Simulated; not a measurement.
Problem. Free-standing sheets of B2C, buckled pentagonal (penta-graphene)-type layer and Ti2CO2, M2XT2 MXene (fcc sites)-type layer are relaxed with DFT-PBE with PAW potentials. Aligned at the vacuum level, what band offsets and what type of junction result?

Solution. B2C: VBM -4.99, CBM -3.57 eV; Ti2CO2: VBM -5.80, CBM -5.46 eV. Valence offset 0.81 eV (B2C higher), conduction offset 1.90 eV (Ti2CO2 lower): type III (broken gap).

Natural alignment of Kohn–Sham levels: no interface dipole, strain or quasiparticle shift.

All cells were relaxed under the symmetry of their starts (and spin orders); stability against distortions was not tested throughout. Rows with no word on spin ran without spin polarisation. Constructed layers (a layer type filled with these elements): B2C, buckled pentagonal (penta-graphene)-type layer; Ti2CO2, M2XT2 MXene (fcc sites)-type layer.

Potentials: the later of the program's two PAW sets.
